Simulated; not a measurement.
HF on a (100) slab of AlN (P6_3mc (No. 186)), 6 planes, outer planes AlN (top) and AlN (bottom), its top face closed with OH (H on the anions), its bottom face closed with OH (H on the anions), 1 a cell of 31.0 Å², relaxed and still whole (its atoms last):

```
CELL_PARAMETERS angstrom
6.21883 0.00000 0.00000
0.00000 4.97878 0.00000
0.00000 0.00000 28.85717
ATOMIC_POSITIONS crystal
Al 0.50000 0.99844 0.35907
Al 0.00000 0.99844 0.35907
N 0.50000 0.61656 0.35907
N 0.00000 0.61656 0.35907
Al 0.75000 0.49844 0.39018
Al 0.25000 0.49844 0.39018
N 0.75000 0.11656 0.39018
N 0.25000 0.11656 0.39018
Al 0.75000 0.99844 0.45239
Al 0.25000 0.99844 0.45239
N 0.75000 0.61656 0.45239
N 0.25000 0.61656 0.45239
Al 0.00016 0.49818 0.48417
Al 0.49986 0.49763 0.48347
N 0.00005 0.11582 0.48408
N 0.50002 0.11633 0.48371
Al 0.00048 0.99400 0.54603
Al 0.49957 0.99386 0.54549
N 0.00017 0.61494 0.54685
N 0.49952 0.61590 0.54506
Al 0.25328 0.50210 0.57851
Al 0.74703 0.50194 0.57753
N 0.25023 0.12057 0.57576
N 0.74971 0.12072 0.57553
O 0.48563 0.12302 0.30219
O 0.98548 0.12281 0.30217
H 0.61906 0.11464 0.28464
H 0.11881 0.11445 0.28460
H 0.49765 0.53036 0.32654
H 0.99765 0.53075 0.32651
O 0.29233 0.62897 0.63428
O 0.72828 0.61871 0.63517
H 0.19842 0.56006 0.65911
H 0.57504 0.62832 0.64504
H 0.25235 0.03889 0.60873
H 0.74997 0.04427 0.60881
F 0.98581 0.39046 0.68474
H 0.86820 0.49037 0.66760
```

These are results of an electronic-structure code, DFT PBE+D3(BJ), scalar-relativistic, plane waves, PAW, not measurements. Settings: cutoff 420 eV, Γ-centred mesh 3×3×1 on the computed 38-atom cell, Gaussian smearing of 0.05 eV; no spin polarisation. A dipole correction removes the field between periodic images along c.

It binds with 0.79 eV a molecule against the clean slab and the free molecule (no zero-point or thermal terms); its shortest contact is H–O 1.43 Å. Take first-order desorption with no barrier to adsorption, no reaction on the face and an assumed prefactor of 10^13 s⁻¹.

Problem. How long does a molecule stay at 300 K?

Solution. τ = ν⁻¹·exp(E/k_BT) with k_BT = 0.0259 eV: E/k_BT = 30.6, so τ ≈ 2×10^0 s. It leaves within a purge of seconds.

Problem. Where does its peak lie in a desorption experiment heated at 5 K/s?

Solution. The peak obeys E/(k_B·T_p²) = (ν/β)·exp(−E/k_BT_p). Solving gives T_p ≈ 300 K (E/k_BT_p = 30.6). An error of 0.1 eV in E moves it by about 38 K, and larger molecules have larger prefactors, which lowers it.

Problem. Is this physisorption or chemisorption?

Solution. The tightest contact, H–O 1.43 Å, is 1.47 times the sum of covalent radii, and deformation and lateral interaction add up to +0.29 eV; about 0.03 e cross the plane between them. It lies between the two: closer or more distorted than a van der Waals contact, longer than a covalent bond.

The molecule may also break up before it leaves, which wasn't tried.

Wall time of the runs, where recorded: PBE+D3(BJ) cell relaxation (4 atoms), 12 s on 2 threads; PBE+D3(BJ) single point (3 runs, 2 to 38 atoms), 2.5 to 21 s each on 4 threads; PBE+D3(BJ) relaxation (4 runs, 2 to 38 atoms), 37 s to 8.8 min each on 1 to 4 threads. They ran on various Arm Neoverse and Intel Xeon processors (where recorded). Launch command of the longest: `dft run input.yaml --threads 4 --pin off --max-ram 10240MiB --backend cpu --events-out ev --progress --plain --runs-dir out`. The times give a sense of scale, and aren't a controlled comparison. Some hosts were shared with other jobs. The program was a development build.
